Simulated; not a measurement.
An input:

Input:
```yaml
crystal:
  lattice:
    - [4.79201, 0.0, 0.0]
    - [0.0, 4.79201, 0.0]
    - [0.0, 0.0, 4.79201]
  atoms:
    - { symbol: C, position: [0.0, 0.0, 0.0] }
    - { symbol: C, position: [0.5, 0.5, 0.5] }
    - { symbol: C, position: [0.177108, 0.177108, 0.177108] }
    - { symbol: C, position: [0.322892, 0.322892, 0.322892] }
    - { symbol: C, position: [0.177108, 0.822892, 0.822892] }
    - { symbol: C, position: [0.322892, 0.677108, 0.677108] }
    - { symbol: C, position: [0.822892, 0.177108, 0.822892] }
    - { symbol: C, position: [0.677108, 0.322892, 0.677108] }
    - { symbol: C, position: [0.822892, 0.822892, 0.177108] }
    - { symbol: C, position: [0.677108, 0.677108, 0.322892] }
kpoints:
  mp_grid: { grid: [5, 5, 5] }
basis: { xc_grid: 2 }
hamiltonian:
  xc: pbe
  pseudopotentials: { paw: { folder: ./paw }, kind: paw }
scf:
  occupations: { method: gaussian, width: 0.05 }
relax:
  f_tol: 0.02
  max_steps: 150
  cell: {}
output: { eigenvalues: true }
```

Task: How many symmetry operations and irreducible k-points will the run report?

Result: 48 operations, 10 of 125 k-points.

Task: With a cutoff of 420 eV, how many plane waves at Γ?

Result: 2109.

It took very roughly 20 core-seconds on shared server cores.

Space group Pn-3m. The start of the workflow was typed in or built on a structure type; neither database checked (COD, Materials Project) lists it. It is not the phase usual at ambient conditions (space group No. 194, 227). Symmetry was held in the PBE relaxation; whether a distortion lowers the energy is not shown.

Potentials: the earlier of the program's two PAW sets.

The program is a plane-wave DFT code.
